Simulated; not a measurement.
## From formation energies to a reaction energy: Cd3TeS2

All numbers below come from DFT PBE, scalar-relativistic, plane waves, PAW. All cells share a 420 eV cutoff and Γ-centred k meshes spaced at most about 0.3 Å⁻¹ (about 0.25 or finer for metals, 2π included). No spin polarisation.

Formation energies are uncorrected and refer to the elements' standard structures at the same level.

All energies are static (0 K, no zero-point motion). These runs have no spin–orbit coupling, which can matter for Te. The reference forms of S and Te are held partly by dispersion forces, which this level lacks.

A trial structure of Cd3TeS2 (reached from: MgSc3Ru2 type (P4/mmm); relaxed: space group P4/mmm (No. 123), a = 3.460 Å, c = 11.222 Å) has a formation energy of -0.021 eV/atom. At its composition the lowest mixture among the elements and 6 reference phases computed alike (others may be missing) consists of these:

| phase | source | ΔE_f (eV/atom) |
| --- | --- | --- |
| CdS (P6_3mc) | COD | -0.660 |
| CdTe (F-43m) | COD | -0.464 |

Task: Write the balanced decomposition and find its energy per atom, per formula unit and per mole of formula units.

Result: Balancing Cd, Te and S gives Cd3TeS2 → 2 CdS + CdTe. The left side holds 6 atoms, and the products take 4/6 (CdS) and 2/6 (CdTe) of them. The mixture therefore lies at 4/6 × (-0.660) + 2/6 × (-0.464) = -0.595 eV/atom. The reaction energy is -0.595 − (-0.021) = -0.574 eV/atom. Times 6 atoms that is -3.444 eV per Cd3TeS2, and times 96.485 it is -332 kJ per mole of Cd3TeS2. Decomposition is downhill, so the trial structure is unstable against this mixture.
